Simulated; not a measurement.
Ge₃H:
```
Ge3H
1.0
    3.99794     0.00000     0.00000
   -1.99897     3.46232     0.00000
    0.00000     0.00000    47.00000
Ge H
6 2
Cartesian
  0.00000   0.00000  19.87018
  0.00000   2.30821  20.65196
  0.00000   2.30821  23.09146
  1.99897   1.15411  23.90854
  1.99897   1.15411  26.34804
  0.00000   0.00000  27.12982
  0.00000   0.00000  18.32993
  0.00000   0.00000  28.67007
```
The layer is periodic in x and y and isolated along z.

Relaxed with r²SCAN+D4. Special points in fractions of this cell's reciprocal vectors: Γ (0.000, 0.000, 0.000); M (0.500, 0.000, 0.000); K (0.333, 0.333, 0.000).

Q: List the band energies nearest the valence-band maximum at these points for r²SCAN+D4 (plane waves, PAW).

A: In eV from the valence-band maximum; about four levels below and three above (degenerate sets whole), none deeper than 8.9 eV; points with the same levels are listed once.

```
k                    below           above
-  -----------------------  --------------
Γ    -0.59 -0.59 0.00 0.00  0.83 1.19 1.31
M  -2.78 -2.21 -2.09 -1.52  1.38 1.57 1.90
K  -3.94 -3.30 -2.47 -2.47  2.81 2.81 2.97
```

Space group P-3m1 (diamond (111) sheet of 3 bilayers). The layer was typed in or built on a layer type; whether it exists free-standing was not checked. The cell was relaxed with r²SCAN+D4 under the symmetry of its start; whether a distortion lowers the energy is not shown. Scalar-relativistic: spin–orbit coupling is off unless named, which matters more the heavier the elements.

Potentials: the later of the program's two PAW sets.
